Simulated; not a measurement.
Theory: DFT, PBEsol, PAW with the program's default frozen-core files, scalar-relativistic.

Fixed geometries (conventional cell, sites, source; prototypes and MP cells may be hypothetical) and settings:

ThP: Fm-3m, a = 5.87 Å, b = 5.87 Å, c = 5.87 Å, α = 90.00°, β = 90.00°, γ = 90.00°; Th 4b (0.500 0.000 0.000), P 4a (0.000 0.000 0.000); MP-relaxed cell mp-931; 11×11×11 k mesh, smearing 0.08 eV, no spin
ThSiAu: P-6m2, a = 4.28 Å, b = 4.28 Å, c = 4.20 Å, α = 90.00°, β = 90.00°, γ = 120.00°; Th 1a (0.000 0.000 0.000), Si 1d (0.333 0.667 0.500), Au 1f (0.667 0.333 0.500); MP-relaxed cell mp-9164; 9×9×8 k mesh, smearing 0.03 eV, no spin
ThPt: Cmcm, a = 3.93 Å, b = 11.31 Å, c = 4.45 Å, α = 90.00°, β = 90.00°, γ = 90.00°; Th 4c (0.500 0.636 0.250), Pt 4c (0.500 0.904 0.250); MP-relaxed cell mp-12754; 11×11×9 k mesh, smearing 0.05 eV, no spin
ThPb: I4_1/amd, a = 4.71 Å, b = 4.71 Å, c = 11.16 Å, α = 90.00°, β = 90.00°, γ = 90.00°; Th 4b (0.500 0.500 0.000), Pb 4a (0.000 0.500 0.250); MP-relaxed cell mp-672388; 12×12×12 k mesh, smearing 0.03 eV, no spin

Semilocal functionals give too small gaps and can close them; gaps under 0.4 eV may also close off the mesh.

No spin–orbit coupling, which matters for the heavy atoms here.

The table gives the Bader charge on Th.

```json
{"compound": "ThP (Fm-3m)", "charge": "+1.74 e", "gap": "none"}
{"compound": "ThSiAu (P-6m2)", "charge": "+1.75 e", "gap": "none"}
{"compound": "ThPt (Cmcm)", "charge": "?", "gap": "none"}
{"compound": "ThPb (I4_1/amd)", "charge": "?", "gap": "none"}
```

What belongs in the row "ThPt (Cmcm)", column "charge"?

+1.68 e.

Fill in "charge" for the row "ThPb (I4_1/amd)".

+0.96 e.

Cost: 4 timed runs behind this (inputs of 2 to 4 atoms) took 11 to 84 s of wall time each, on one thread (processor not recorded). The program was a development build.
